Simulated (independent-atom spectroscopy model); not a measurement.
# Angle-resolved photoemission from 31 nm TiSi₂ on Al₂O₃

Model calculation of the angle-resolved photoelectron peak ratio of a uniform film on a substrate, with effective attenuation lengths from TPP-2M inelastic mean free paths (nominal band gaps) corrected for elastic scattering by the single-scattering albedo, Dirac-Hartree-Slater cross sections, magic-angle geometry in the dipole approximation. Angles are from the surface normal. Film TiSi₂ (3.83 g/cm³) on Al₂O₃ (3.95 g/cm³), photon energy 5414.7 eV, peaks Ti 1s (film) and Al 1s (substrate).

Attenuation lengths: 0.933 nm for the film peak in the film, 5.92 nm for the substrate peak in the film and 6.94 nm in the substrate.

The ratio is R = R∞·[1 − exp(−d/(L_f cos θ))]/exp(−d/(L_s cos θ)), with L_f and L_s the first two lengths and R∞ = 0.3971 the ratio of the bulk signals, which holds the third.

```
emission angle (°)  film/substrate ratio
                 0                  74.8
                10                  81.1
                20                   105
                30                   168
```
